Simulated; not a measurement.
HfIr3 (I4/mmm), relaxed with r²SCAN (plane waves, PAW): a = b = 3.9550 Å, c = 7.8985 Å, α = β = γ = 90.00°.

| Item | Result |
|---|---|
| ΔH_f (eV/atom) | -0.66 |
| B₀ by P(V) fit (GPa) | 292 |

The same phase is relaxed and computed with PBEsol in the same code. What are the cell and these values now?

a = b = 3.932 Å, c = 7.874 Å, α = β = γ = 90.00°.

* **ΔH_f (eV/atom)**: -0.60
* **B₀ by P(V) fit (GPa)**: 299

Constructed cells (a structure type filled with these elements, in neither database checked): HfIr3, I4/mmm (Ir on 2b, Ir on 4d, Hf on 2a). All cells were relaxed under the symmetry of their starts (and spin orders); stability against distortions was not tested throughout. Named crystals with no word on spin ran without spin polarisation. Scalar-relativistic: spin–orbit coupling is off unless named, which matters more the heavier the elements.

Potentials: the earlier of the program's two PAW sets. The files were generated under PBE; for other functionals the program regenerates the frozen cores, and for LDA and PBEsol the local potential too.

The program is a plane-wave DFT code.

Formation energies count from the lowest solids of the elements computed at the same level, not from gases.
